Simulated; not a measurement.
Infrared lines of transverse zone-centre modes from plane-wave PAW PBE:

ω (cm⁻¹): 178 (m), 503 (vs)

Which of these materials gives this?
(A) LiBr, rock salt
(B) PbF2, fluorite
(C) KTaO3, cubic perovskite

C, KTaO3, cubic perovskite

Space group Pm-3m (cubic perovskite). The PBE relaxation kept the symmetry of its start. At this level the phase is dynamically unstable (imaginary phonons). No spin polarisation was allowed. Spin–orbit coupling is left out wherever it is not named.

Potentials: the later of the program's two PAW sets.
